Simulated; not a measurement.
Molecular dynamics on a 2×2×1 supercell (16 atoms) of AgTlTe2 (ordering on zincblende), relaxed with r2SCAN. Forces come from PBE: Langevin thermostat and barostat (NPT), 1000 K, steps of 1 fs. Classical nuclei, no spin polarisation; a few dozen steps show the first response, not equilibrium. The structure comes from a prototype and may be hypothetical.

```yaml
crystal:
  lattice:
    - [9.3315092128, 0.0, 0.0]
    - [0.0, 9.3315092128, 0.0]
    - [0.0, 0.0, 6.4900778924]
  atoms:
    - { symbol: Ag, position: [0.0, 0.0, 0.0] }
    - { symbol: Te, position: [0.0, 0.25, 0.2316360463] }
    - { symbol: Tl, position: [0.25, 0.25, 0.5] }
    - { symbol: Te, position: [0.25, 0.0, 0.7683639537] }
    - { symbol: Ag, position: [0.0, 0.5, 0.0] }
    - { symbol: Te, position: [0.0, 0.75, 0.2316360463] }
    - { symbol: Tl, position: [0.25, 0.75, 0.5] }
    - { symbol: Te, position: [0.25, 0.5, 0.7683639537] }
    - { symbol: Ag, position: [0.5, 0.0, 0.0] }
    - { symbol: Te, position: [0.5, 0.25, 0.2316360463] }
    - { symbol: Tl, position: [0.75, 0.25, 0.5] }
    - { symbol: Te, position: [0.75, 0.0, 0.7683639537] }
    - { symbol: Ag, position: [0.5, 0.5, 0.0] }
    - { symbol: Te, position: [0.5, 0.75, 0.2316360463] }
    - { symbol: Tl, position: [0.75, 0.75, 0.5] }
    - { symbol: Te, position: [0.75, 0.5, 0.7683639537] }
kpoints:
  mp_grid: { grid: [2, 2, 2] }
hamiltonian:
  xc: pbe
scf:
  occupations: { method: fermi_dirac, width: 0.086 }
md:
  ensemble: npt_langevin
  temperature: 1000
  timestep: 1.0
  n_steps: 30
  initial_velocities: maxwell_boltzmann
  seed: 4747
```

Run as `dft run input.yaml --threads 4 --pin off --max-ram 3686MiB --backend cpu --events-out ev --progress --plain --runs-dir out`. It ended after 7.6 min on 4 threads of Arm Neoverse N1, on a shared host, load about 0.9 per core; peak host memory 2.6 GiB.

```csv
step,t (fs),T (K),free energy F from step 0 (meV/atom),kinetic energy (meV/atom),pressure (GPa),volume (Å³/atom),largest force (eV/Å)
0,0,938,0.0,121.2,1.61,35.32,0.18
1,1,980,0.1,126.7,1.63,35.32,0.21
2,2,977,0.2,126.3,1.63,35.33,0.23
3,3,992,0.3,128.2,1.62,35.34,0.26
4,4,1015,0.5,131.3,1.60,35.37,0.30
5,5,933,0.7,120.6,1.54,35.40,0.33
6,6,958,1.0,123.8,1.52,35.43,0.37
7,7,1053,1.4,136.1,1.54,35.46,0.40
8,8,998,2.0,129.0,1.50,35.48,0.43
9,9,940,2.6,121.5,1.46,35.51,0.47
10,10,896,3.3,115.8,1.43,35.53,0.50
11,11,842,3.9,108.8,1.39,35.56,0.53
12,12,859,4.6,111.0,1.37,35.60,0.56
13,13,807,5.3,104.3,1.31,35.64,0.59
14,14,800,6.0,103.4,1.27,35.70,0.61
15,15,843,6.7,109.0,1.24,35.75,0.63
16,16,808,7.4,104.5,1.17,35.82,0.66
17,17,782,8.2,101.0,1.11,35.88,0.68
18,18,843,9.0,109.0,1.07,35.96,0.71
19,19,815,9.9,105.3,0.99,36.05,0.74
20,20,761,10.8,98.4,0.89,36.14,0.76
21,21,777,11.7,100.4,0.82,36.25,0.79
22,22,750,12.8,96.9,0.72,36.36,0.81
23,23,747,13.9,96.5,0.63,36.47,0.83
24,24,722,15.1,93.4,0.54,36.57,0.85
25,25,719,16.3,92.9,0.46,36.68,0.87
26,26,752,17.6,97.2,0.41,36.78,0.89
27,27,714,18.9,92.4,0.33,36.87,0.92
```

The temperature goes from 938 K to 714 K in 27 fs. The thermostat hasn't had time to restore it. The job's limit cut the run after 27 of 30 steps.

Positions (Å) and forces (eV/Å) at step 27:
```
cell (Å): 9.466 0.000 0.000; 0.000 9.466 0.000; 0.000 0.000 6.584
Ag  -0.005  -0.028  -0.102     0.094  -0.109   0.215
Te  -0.080   2.390   1.405     0.324  -0.591   0.349
Tl   2.358   2.292   3.321    -0.295   0.224  -0.115
Te   2.401  -0.128   5.030     0.084   0.620   0.669
Ag  -0.033   4.698   0.039     0.205   0.143  -0.400
Te   0.067   6.958   1.583    -0.477   0.571  -0.430
Tl   2.310   7.164   3.289     0.524  -0.677  -0.207
Te   2.454   4.754   5.045    -0.238  -0.115   0.155
Ag   4.872   0.043   0.066    -0.537  -0.184   0.210
Te   4.681   2.382   1.513     0.061   0.054  -0.165
Tl   7.069   2.371   3.256     0.044  -0.067   0.103
Te   7.049  -0.026   5.133     0.460   0.205  -0.407
Ag   4.791   4.821   0.045     0.037  -0.448  -0.329
Te   4.809   7.035   1.523    -0.420   0.600   0.093
Tl   7.076   7.160   3.304     0.234  -0.078   0.002
Te   7.145   4.773   5.010    -0.099  -0.147   0.257
```
